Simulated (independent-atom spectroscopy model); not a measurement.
X-ray reflectivity of MoS₂ / Si

Calculated: specular X-ray reflectivity by Parratt recursion with Névot-Croce roughness and Henke factors; no beam divergence or background; θ is the grazing angle of incidence, not 2θ. Photon energy 8047.8 eV; layers from the top.

| layer | density (g/cm³) | thickness (nm) | roughness of its top (nm) |
| --- | --- | --- | --- |
| MoS₂ | 4.51 | 3.97 | 0.7 |
| Si | 2.33 | substrate | 0.94 |

(θ (°), log₁₀ R): (0.100, -0.02), (0.150, -0.03), (0.200, -0.05), (0.250, -0.57), (0.300, -0.92), (0.350, -1.17), (0.400, -1.38), (0.450, -1.58), (0.500, -1.77), (0.550, -1.96), (0.600, -2.14), (0.650, -2.33), (0.700, -2.53), (0.750, -2.73), (0.800, -2.93), (0.850, -3.15), (0.900, -3.37), (0.950, -3.60), (1.000, -3.82), (1.050, -4.03), (1.100, -4.21), (1.150, -4.35), (1.200, -4.45), (1.250, -4.52), (1.300, -4.58), (1.350, -4.64), (1.400, -4.71), (1.450, -4.79), (1.500, -4.87), (1.550, -4.97), (1.600, -5.08), (1.650, -5.20), (1.700, -5.33), (1.750, -5.46), (1.800, -5.61), (1.850, -5.76), (1.900, -5.91), (1.950, -6.06), (2.000, -6.22), (2.050, -6.37), (2.100, -6.51), (2.150, -6.66), (2.200, -6.79), (2.250, -6.93), (2.300, -7.06), (2.350, -7.18), (2.400, -7.31), (2.450, -7.44), (2.500, -7.57), (2.550, -7.71), (2.600, -7.85), (2.650, -7.99), (2.700, -8.13), (2.750, -8.28), (2.800, -8.43), (2.850, -8.59), (2.900, -8.75), (2.950, -8.91)

The reflectivity stays below one half from 0.25° on. Away from its ends the grid shows no minima deeper than 0.02 in log₁₀ R, and log₁₀ R is -8.9 at 2.95°.
